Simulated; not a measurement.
## Is this Al₅InN₆ stable against decomposition?

All numbers below come from DFT PBE, scalar-relativistic, plane waves, PAW. Settings: cutoff 420 eV, Γ-centred meshes spaced at most about 0.3 Å⁻¹ (2π included), Gaussian smearing. No spin polarisation.

Formation energies are uncorrected and refer to the elements' standard structures at the same level (N₂ as a molecule).

These are static total energies at zero pressure.

The competitors are the elements and 5 reference phases of this chemical system (from databases or known types: Al2InN3, AlIn2N3, AlInN2, AlN, InN), relaxed at the same level; other known phases may be missing.

The candidate was reached from: Al and In ordered on rock salt sites.

```cif
data_structure
_symmetry_space_group_name_H-M 'P-3m1'
_symmetry_Int_Tables_number 164
_cell_length_a 2.9522
_cell_length_b 2.9522
_cell_length_c 14.5989
_cell_angle_alpha 90.000
_cell_angle_beta 90.000
_cell_angle_gamma 120.000
_cell_volume 110.19
loop_
_atom_site_label
_atom_site_type_symbol
_atom_site_symmetry_multiplicity
_atom_site_Wyckoff_symbol
_atom_site_fract_x
_atom_site_fract_y
_atom_site_fract_z
_atom_site_occupancy
Al1 Al 1 a 0.00000 0.00000 0.00000 1
Al2 Al 2 d 0.33333 0.66667 0.83959 1
Al3 Al 2 d 0.66667 0.33333 0.67898 1
In1 In 1 b 0.00000 0.00000 0.50000 1
N1 N 2 d 0.66667 0.33333 0.91982 1
N2 N 2 c 0.00000 0.00000 0.75953 1
N3 N 2 d 0.33333 0.66667 0.60263 1
```

The lowest competing mixture at this composition:

```json
{"phase": "In", "space group": "-", "source": "element", "share of atoms": "0.0833", "ΔE_f (eV/atom)": "-0.0017"}
{"phase": "N₂ gas", "space group": "-", "source": "element", "share of atoms": "0.0833", "ΔE_f (eV/atom)": "0.000"}
{"phase": "AlN", "space group": "P6_3mc (No. 186)", "source": "COD", "share of atoms": "0.8333", "ΔE_f (eV/atom)": "-1.368"}
```

The lowest database cell of In (-0.0017) lies slightly below the reference, hence the non-zero entry.

**Question.** What are the hull's energy here, the candidate's formation energy and its margin?

**Answer.** The hull lies at -1.140 eV/atom, the weighted sum of the last column. The candidate has -0.850 eV/atom, which is 0.29 eV/atom above it. The candidate matches no cell in the subsets of the Crystallography Open Database and the Materials Project at hand. Such a cell could exist only far from equilibrium.
